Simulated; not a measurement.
**Property card for two-dimensional Cu**

Cu:
```
Cu
1.0
    3.96246     0.00000     0.00000
   -1.98123     3.43159     0.00000
    0.00000     0.00000    26.00000
Cu
2
Direct
  0.33333   0.66667   0.50000
  0.66667   0.33333   0.50000
```
Free-standing layer in the xy plane with vacuum along z and no interaction between images.

Method: the unnamed program at the PBE level (PAW). Lattice and atoms are relaxed at this level; other levels are named.

**Structure**

| Quantity | Result |
|---|---|
| In-plane lattice | a = 3.962 Å |
| Distance between the outermost nuclei | 0.00 Å |

**Electronic structure**

| Quantity | Value |
|---|---|
| Electronic character | metallic |
| Work function | 4.93 eV |

**Phonons**

| Property | Result |
|---|---|
| Highest zone-centre frequency | 33.6 meV |
| Dynamical stability at Γ | unstable, down to 69i cm⁻¹ |

Space group P6/mmm (flat honeycomb-type). The layer was typed in or built on a layer type; whether it exists free-standing was not checked. It is flat by the symmetry kept. The PBE relaxation kept the symmetry of its start. The run is not spin-polarised. As this level gives no gap, phonon frequencies hold no LO–TO term and depend on the k-mesh and smearing (Fermi–Dirac, 0.1 eV here).

Potentials: the later of the program's two PAW sets.
